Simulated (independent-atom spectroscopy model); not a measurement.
X-ray reflectivity of B₄C / GaN

Calculated: specular X-ray reflectivity by Parratt recursion with Névot-Croce roughness and Henke factors; no beam divergence or background; θ is the grazing angle of incidence, not 2θ. Photon energy 8047.8 eV; layers from the top.

```
layer  density (g/cm³)  thickness (nm)  roughness of its top (nm)
  B₄C             2.18            8.64                          1
  GaN             6.15       substrate                       0.93
```

(θ (°), log₁₀ R): (0.100, 0.00), (0.150, 0.00), (0.200, -0.01), (0.250, -0.01), (0.300, -0.04), (0.350, -0.78), (0.400, -1.46), (0.450, -1.67), (0.500, -1.84), (0.550, -2.05), (0.600, -2.32), (0.650, -2.66), (0.700, -3.08), (0.750, -3.61), (0.800, -4.01), (0.850, -3.94), (0.900, -3.80), (0.950, -3.77), (1.000, -3.83), (1.050, -3.97), (1.100, -4.19), (1.150, -4.48), (1.200, -4.87), (1.250, -5.33), (1.300, -5.67), (1.350, -5.62), (1.400, -5.52), (1.450, -5.50), (1.500, -5.57), (1.550, -5.71), (1.600, -5.93), (1.650, -6.22), (1.700, -6.58), (1.750, -6.99), (1.800, -7.32), (1.850, -7.38), (1.900, -7.35), (1.950, -7.38), (2.000, -7.47), (2.050, -7.63)

The reflectivity stays below one half from 0.35° on. Away from its ends the grid shows 3 minima deeper than 0.02 in log₁₀ R, and log₁₀ R is -7.6 at 2.05°.
